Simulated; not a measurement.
La4Fe4Si8F: frames of a relaxation, F_i, charge +0, atoms relaxed at the host's cell

Level of theory: PBEsol, no spin polarisation, scalar-relativistic; plane waves to 420 eV (PAW set soft_2), k-mesh 4×4×3 shifted by half a step.

Positions in Å and forces in eV/Å; free energies count from the last frame.

```
17
Lattice="-4.116 0.000 4.018 -4.116 0.000 -4.018 -2.058 -8.468 0.000" Properties=species:S:1:pos:R:3:forces:R:3 pbc="T T T" step=1 dE=2.880eV
Fe   -8.232   -4.235   -1.005   -0.068   -0.096   -0.025
Fe   -4.116   -4.235   -1.005    0.060   -0.161    0.085
Fe   -2.058   -4.233    1.005   -0.011   -0.143    0.014
Fe   -6.174   -4.233    1.005   -0.017   -0.171   -0.047
La   -6.174   -6.634   -1.005   -0.203    0.294    0.766
La   -6.210   -6.706    2.995    0.228    3.525   -2.913
La   -4.116   -1.834    1.005   -0.064   -0.039   -0.075
La   -4.107   -1.826   -2.962   -0.072   -4.355    0.479
Si   -6.174   -3.223   -1.005   -0.042   -0.028    0.051
Si   -2.058   -3.223   -1.005    0.056   -0.112    0.009
Si   -4.116   -5.244    1.005    0.060   -0.066   -0.018
Si   -8.232   -5.244    1.005   -0.136   -0.020   -0.058
Si   -6.174   -0.643   -1.005    0.934   -0.193   -0.634
Si   -2.058   -0.643   -1.005   -0.868   -0.591   -0.821
Si   -4.043   -7.936    0.963   -2.810    0.806    0.990
Si   -8.324   -7.855    1.053    2.801    0.316   -0.100
F    -6.143   -8.275   -3.628    0.151    1.031    2.298
```

```
17
Lattice="-4.116 0.000 4.018 -4.116 0.000 -4.018 -2.058 -8.468 0.000" Properties=species:S:1:pos:R:3:forces:R:3 pbc="T T T" step=4 dE=0.246eV
Fe   -8.235   -4.263   -1.028    0.037   -0.016   -0.061
Fe   -4.118   -4.261   -1.024   -0.036   -0.024    0.017
Fe   -2.064   -4.257    0.984   -0.074   -0.099   -0.011
Fe   -6.176   -4.266    0.979    0.049    0.120   -0.053
La   -6.184   -6.632   -1.008   -0.002   -0.052   -0.116
La   -6.181   -6.563    2.932   -0.012   -0.174   -0.022
La   -4.121   -1.889    0.979   -0.006   -0.066    0.022
La   -4.122   -1.950   -3.035    0.037    0.075   -0.129
Si   -6.179   -3.247   -1.026    0.018   -0.006   -0.007
Si   -2.059   -3.248   -1.029   -0.025    0.026   -0.015
Si   -4.118   -5.270    0.981   -0.033   -0.038   -0.048
Si   -8.237   -5.267    0.983    0.041   -0.032   -0.035
Si   -6.142   -0.676   -1.044   -0.047   -0.020    0.023
Si   -2.086   -0.672   -1.034    0.045   -0.068   -0.033
Si   -4.324   -7.897    0.984   -0.500    0.040   -0.012
Si   -8.034   -7.880    0.996    0.399   -0.086   -0.135
F    -6.132   -7.988   -3.178    0.109    0.416    0.609
```

```
17
Lattice="-4.116 0.000 4.018 -4.116 0.000 -4.018 -2.058 -8.468 0.000" Properties=species:S:1:pos:R:3:forces:R:3 pbc="T T T" step=10 dE=0.000eV
Fe   -8.264   -4.266   -1.046   -0.001    0.005   -0.001
Fe   -4.149   -4.266   -1.031    0.000    0.005    0.000
Fe   -2.097   -4.295    0.971    0.002    0.000   -0.001
Fe   -6.195   -4.235    0.971    0.000    0.007    0.000
La   -6.274   -6.599   -1.019   -0.002    0.002    0.007
La   -6.275   -6.599    2.961   -0.001    0.001   -0.007
La   -4.145   -1.929    0.971   -0.004    0.004    0.000
La   -4.107   -1.918   -3.047   -0.001   -0.007    0.000
Si   -6.201   -3.250   -1.056    0.001   -0.006    0.001
Si   -2.084   -3.250   -1.020   -0.001   -0.005   -0.001
Si   -4.172   -5.292    0.971   -0.002    0.002   -0.001
Si   -8.242   -5.244    0.971    0.002    0.004    0.001
Si   -6.120   -0.693   -1.093    0.003   -0.016   -0.002
Si   -2.003   -0.694   -0.984    0.001   -0.011    0.002
Si   -4.423   -7.886    0.971    0.000    0.010    0.000
Si   -8.010   -7.926    0.971    0.011    0.001    0.002
F    -5.748   -7.882   -3.047   -0.008    0.003    0.001
```

Wall times: PBEsol single point (16 atoms), 5.7 s; PBEsol cell relaxation (8 atoms), 62 s; PBEsol relaxation (17 atoms), 2.6 min. They ran on 8 threads of Arm Neoverse V1. Launch command: `dft run input.yaml --threads 8 --pin off --max-ram 14336MiB --backend cpu --events-out ev --progress --plain --runs-dir out`. This isn't a like-for-like benchmark. The machines were shared, and the program was a development build.
